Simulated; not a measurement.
According to DFT-PBE with PAW potentials, ScCuS₂ in the trigonal phase (P3m1; S on 1b, S on 1c, Cu on 1b, Sc on 1a) relaxes to a = 3.754 Å, c = 6.017 Å. Cu has 4 nearest neighbours from 2.28 Å (tetrahedral); Sc has 6 nearest neighbours from 2.55 Å (octahedral). Its formation energy from the elements is -1.30 eV/atom, with no fitted shifts.

The Kohn–Sham gap is 0.88 eV (indirect). The valence maximum lies at Γ and the conduction minimum at L (3 equivalent valleys). The electron mass is 0.51, 0.60, 3.7 mₑ (principal values).

An equation-of-state fit gives a bulk modulus of 84.5 GPa.

The workflow started from an entry of the Crystallography Open Database (COD). Its standing as an ambient phase is unchecked. The PBE relaxation kept the symmetry of its start; its stability against distortions is not shown here. The run is not spin-polarised. The references are the lowest solids computed at this level, not always the standard phases.

Potentials: the later of the program's two PAW sets.
